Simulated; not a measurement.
**Si: relaxed-ion elastic tensor**

Level of theory: DFT PBE, scalar-relativistic, plane waves, PAW. Plane waves to 420 eV; Γ-centred k mesh 12×12×12; fixed occupations. No spin polarisation.

The cell, relaxed at this level:
```
CELL_PARAMETERS angstrom
1.92961 1.11406 12.67987
-1.92961 1.11406 12.67987
0.00000 -2.22812 12.67987
ATOMIC_POSITIONS crystal
Si 0.82293 0.82293 0.82293
Si 0.23928 0.23928 0.23928
Si 0.65618 0.65618 0.65618
Si 0.40648 0.40648 0.40648
Si 0.59352 0.59352 0.59352
Si 0.34382 0.34382 0.34382
Si 0.76072 0.76072 0.76072
Si 0.17707 0.17707 0.17707
```

The cell was found from a structure generator's guess, not taken from experiment.

Question: Give the relaxed-ion elastic constants (GPa, Voigt order xx yy zz yz xz xy, on the Cartesian axes of the cell above).

Answer:
```
179.4  49.2  36.4  -5.8   0.0   0.0
 49.2 179.4  36.4   5.8   0.0   0.0
 36.4  36.4 195.9   0.0   0.0   0.0
 -5.8   5.8   0.0  52.1   0.0   0.0
  0.0   0.0   0.0   0.0  52.1  -5.8
  0.0   0.0   0.0   0.0  -5.8  65.1
```

Question: Is the crystal stable against homogeneous strain?

Answer: Yes: the least eigenvalue of the tensor is 49.9 GPa.

Question: And the moduli of a polycrystal (Hill averages)?

Answer: B = 89 GPa, G = 62 GPa, E = 150 GPa, ν = 0.22.

Timing: the PBE elastic-constant run behind this (8 atoms in its input) took 11 min of wall time on one thread of AMD EPYC 9R45 (Zen 5), with a peak memory of 2.2 GiB. Launch command: `dft run input.yaml --threads 1 --pin off --max-ram 2560MiB --backend cpu --events-out ev --progress --plain --runs-dir out`. The host was shared with other jobs. The program was a development build.
